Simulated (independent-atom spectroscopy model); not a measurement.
Nb₃Sb: microprobe k-ratios

Material: Nb₃Sb, density 9.139 g/cm³ (from a cell in the Crystallography Open Database). k-ratios are calculated against notional pure-element standards by Monte Carlo with 8000 tracks; absorption is included, secondary fluorescence is not, and H to Be give no line.

Input settings:

```yaml
task: "epma"
elements: ["Nb", "Sb"]
counts: [3, 1]
density: 9.139   # g/cm^3
beam_energy: 10.0   # keV
take_off_angle: 40   # deg
```

Beam 10 keV at normal incidence, take-off angle 40°.

```
 line  mass share (%)  k-ratio  k / mass fraction  escaping fraction  mean depth (nm)
Nb Lα            69.6    0.692               0.99               0.89               92
Sb Lα            30.4    0.271               0.89               0.90               79
```

Run: 0.41 s of CPU time on 1 thread of Intel(R) Xeon(R) Processor @ 2.60GHz (shared host), peak memory 0.87 GiB. The time includes the standards where they had not yet been cached.
